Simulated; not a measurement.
ScTi3N, first-principles data

ScTi3N:
Space group Pm-3m (No. 221); a = b = c = 4.241 Å, α = β = γ = 90.00°

```csv
atom,site,symmetry,x,y,z
Sc,1a,m-3m,0.0000,0.0000,0.0000
Ti,3c,4/mm.m,0.0000,0.5000,0.5000
N,1b,m-3m,0.5000,0.5000,0.5000
```

Space group Pm-3m (No. 221), anti-perovskite; conventional cell a = 4.241 Å, b = 4.241 Å, c = 4.241 Å, α = 90.00°, β = 90.00°, γ = 90.00°.

Method: the unnamed program at the r²SCAN level (PAW). Geometry: relaxed at this level of theory. Other levels are named where they apply.

### Cell and energy

Volume per atom: 15.25 Å³
Density: 4.41 g/cm³
Formation energy from the elements (no fitted shifts): -0.71 eV/atom

### Electronic structure

* **Electronic character**: metallic (no gap)
* **Density of states at the Fermi level**: 1.2 states/eV per atom (mean over ±0.08 eV)

### Magnetism

- Magnetic order = non-magnetic (starting moments vanished)

### Mechanics

- Bulk modulus (Birch–Murnaghan fit): 142 GPa
- Pressure derivative B′: 3.8

### Charges

Bader charges: Sc +1.12, Ti +0.38, N -2.25 e

The start of the workflow was typed in or built on a structure type; neither database checked (COD, Materials Project) lists it. Its standing as an ambient phase is unchecked. Symmetry was held in the r²SCAN relaxation; whether a distortion lowers the energy is not shown. The workflow began spin-polarised and lost its moments. The references are the lowest solids computed at this level, not always the standard phases (solids in place of the gases).

Potentials: the earlier of the program's two PAW sets. The files were generated under PBE; for other functionals the program regenerates the frozen cores, and for LDA and PBEsol the local potential too.
